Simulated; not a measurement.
Given:

VN (rock salt)

```xyz
2
Lattice="0.0000 2.0514 2.0514 2.0514 0.0000 2.0514 2.0514 2.0514 0.0000" Properties=species:S:1:pos:R:3 pbc="T T T"
N      0.0000     0.0000     0.0000
V      2.0514     2.0514     2.0514
```

The volume is varied about the relaxed value V₀ at fixed cell shape. Symmetry pins the atoms to their sites.

All values below come from r2SCAN (plane waves to 500 eV, PAW, scalar-relativistic). k mesh 19×19×19 (Γ-centred), Fermi-Dirac smearing 0.05 eV. The energy includes the smearing's −TS. Stress and pressure are positive under compression. The magnetic moment jumps within the scan, so the points may not all belong to one state, and nothing is fitted. Relaxed VN ends ferromagnetic. VN was relaxed with its symmetry unable to fall. Other magnetic orders were not checked, so this need not be the ground state. The zero of ΔE is the relaxed starting cell.

The scan covers V/V₀ from 0.900 to 1.100 in 13 points.

**Question.** What is ΔE at V/V₀ = 1.100?

**Answer.** 39 meV/atom.

**Question.** What is ΔE at V/V₀ = 0.900?

**Answer.** 105 meV/atom.

**Question.** What pressure does the cell carry at V/V₀ = 0.900?

**Answer.** 43.2 GPa.

(Under strain, the slope of the energy per volume gives the stress and its curvature an elastic modulus.)
